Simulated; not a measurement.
K6MgSb2S8 — field gradients at the nuclei

The cell is a computed structure from the Materials Project (it need not be an observed phase).

```
CELL_PARAMETERS angstrom
8.07197 0.00000 0.00000
0.27218 8.29070 0.00000
2.74360 0.25849 8.03094
ATOMIC_POSITIONS crystal
K 0.63253 0.97005 0.74877
K 0.43806 0.47758 0.29413
K 0.96283 0.62778 0.24540
K 0.18416 0.97607 0.70524
K 0.25615 0.43543 0.78732
K 0.67076 0.00315 0.15697
Mg 0.83120 0.20595 0.41369
Sb 0.74262 0.51661 0.74833
Sb 0.21802 0.06624 0.19869
S 0.52257 0.18081 0.48797
S 0.59121 0.65032 0.58127
S 0.00264 0.23280 0.10573
S 0.86277 0.69654 0.89223
S 0.99121 0.94514 0.43689
S 0.98980 0.38202 0.55604
S 0.29724 0.83228 0.02743
S 0.56456 0.32684 0.93890
```

Atoms are numbered from 1 in the order listed; like atoms form one site, named after its first atom.

The numbers come from a DFT calculation (PBE, plane waves and PAW, scalar-relativistic, 420 eV cutoff, Γ-centred 5×4×4 k-points, Fermi–Dirac smearing 0.05 eV).

V_zz is the principal component of the electric field gradient with the largest magnitude, η = (V_xx − V_yy)/V_zz and C_Q = eQV_zz/h. ν_Q = 3|C_Q|/[2I(2I − 1)].

⁴¹K: I = 3/2, Q = 73.40 mb; 25Mg: I = 5/2, Q = 199.4 mb; 123Sb: I = 7/2, Q = -692.0 mb; ³³S: I = 3/2, Q = -69.40 mb. Quadrupole moments are those of Pyykkö's year-2017 table.

Problem. Which values are expected at the nuclei?

Solution. 

```json
{"site": "K1", "atoms (order as listed)": "1", "first shell": "6 S at 3.10–3.37 Å; also 1 Mg at 3.36 Å, 2 K at 3.60–3.75 Å", "C_Q (MHz)": "-2.92", "η": "0.88", "ν_Q (MHz)": "1.46"}
{"site": "K2", "atoms (order as listed)": "2", "first shell": "2 S at 3.08–3.15 Å; also 1 S at 3.45 Å", "C_Q (MHz)": "3.85", "η": "0.94", "ν_Q (MHz)": "1.93"}
{"site": "K3", "atoms (order as listed)": "3", "first shell": "6 S at 3.20–3.50 Å", "C_Q (MHz)": "3.65", "η": "0.13", "ν_Q (MHz)": "1.82"}
{"site": "K4", "atoms (order as listed)": "4", "first shell": "4 S at 3.17–3.47 Å; also 1 K at 3.75 Å, 1 S at 3.93 Å", "C_Q (MHz)": "4.74", "η": "0.35", "ν_Q (MHz)": "2.37"}
{"site": "K5", "atoms (order as listed)": "5", "first shell": "7 S at 3.24–4.02 Å; also 1 Sb at 3.91 Å, 3 K at 3.97–4.19 Å", "C_Q (MHz)": "-2.71", "η": "0.78", "ν_Q (MHz)": "1.35"}
{"site": "K6", "atoms (order as listed)": "6", "first shell": "4 S at 3.09–3.45 Å; also 1 Mg at 3.40 Å, 1 K at 3.60 Å, 1 S at 3.85 Å", "C_Q (MHz)": "-3.26", "η": "0.98", "ν_Q (MHz)": "1.63"}
{"site": "Mg", "atoms (order as listed)": "7", "first shell": "4 S at 2.38–2.55 Å", "C_Q (MHz)": "-9.56", "η": "0.17", "ν_Q (MHz)": "1.43"}
{"site": "Sb8", "atoms (order as listed)": "8", "first shell": "4 S at 2.37–2.41 Å", "C_Q (MHz)": "-79.3", "η": "0.50", "ν_Q (MHz)": "5.66"}
{"site": "Sb9", "atoms (order as listed)": "9", "first shell": "3 S at 2.42–2.49 Å", "C_Q (MHz)": "406", "η": "0.36", "ν_Q (MHz)": "29.0"}
{"site": "S10", "atoms (order as listed)": "10", "first shell": "1 Mg at 2.38 Å; also 4 K at 3.08–3.25 Å", "C_Q (MHz)": "-7.25", "η": "0.08", "ν_Q (MHz)": "3.62"}
{"site": "S11", "atoms (order as listed)": "11", "first shell": "1 Sb at 2.37 Å; also 2 K at 3.14–3.25 Å", "C_Q (MHz)": "-36.3", "η": "0.08", "ν_Q (MHz)": "18.2"}
{"site": "S12", "atoms (order as listed)": "12", "first shell": "1 Sb at 2.49 Å, 1 Mg at 2.54 Å, angle 81°; also 2 K at 3.24–3.26 Å", "C_Q (MHz)": "-20.8", "η": "0.42", "ν_Q (MHz)": "10.4"}
{"site": "S13", "atoms (order as listed)": "13", "first shell": "1 Sb at 2.38 Å; also 1 K at 3.32 Å", "C_Q (MHz)": "-35.1", "η": "0.05", "ν_Q (MHz)": "17.5"}
{"site": "S14", "atoms (order as listed)": "14", "first shell": "1 Sb at 2.45 Å, 1 Mg at 2.52 Å, angle 82°; also 3 K at 3.17–3.24 Å", "C_Q (MHz)": "-22.9", "η": "0.29", "ν_Q (MHz)": "11.5"}
{"site": "S15", "atoms (order as listed)": "15", "first shell": "1 Sb at 2.41 Å, 1 Mg at 2.55 Å, angle 100°; also 1 K at 3.33 Å", "C_Q (MHz)": "-30.0", "η": "0.28", "ν_Q (MHz)": "15.0"}
{"site": "S16", "atoms (order as listed)": "16", "first shell": "1 Sb at 2.42 Å; also 3 K at 3.17–3.32 Å", "C_Q (MHz)": "-23.7", "η": "0.22", "ν_Q (MHz)": "11.8"}
{"site": "S17", "atoms (order as listed)": "17", "first shell": "1 Sb at 2.37 Å; also 2 K at 3.15–3.24 Å", "C_Q (MHz)": "-37.0", "η": "0.11", "ν_Q (MHz)": "18.5"}
```

At S11, S13, S16 and S17 V_zz points along its bond to Sb (within 5°) in each case. At Mg V_zz points along its shortest bond, to S (within 4°). At Sb9 V_zz stands upright on the plane through its three neighbours (within 8°).

Without spin–orbit coupling (the program notes it for Sb) the gradients can shift by some per cent, and by up to a factor of two, as the program warns. With these PAW files V_zz is typically within 2 to 3 % of all-electron values, but misses above 10 % occur on Sb. Where η is near 1 the sign of V_zz means little.

Cost: the run behind this (17 atoms in its input) took 3.9 min of wall time on 2 threads of Intel Xeon at 2.5 GHz (Skylake/Cascade Lake), with a peak memory of 1.7 GiB. The command was `dft run input.yaml --threads 2 --pin off --max-ram 5120MiB --backend cpu --events-out ev --progress --plain --runs-dir out`. The host was shared, so the time is rough. The program was a development build.
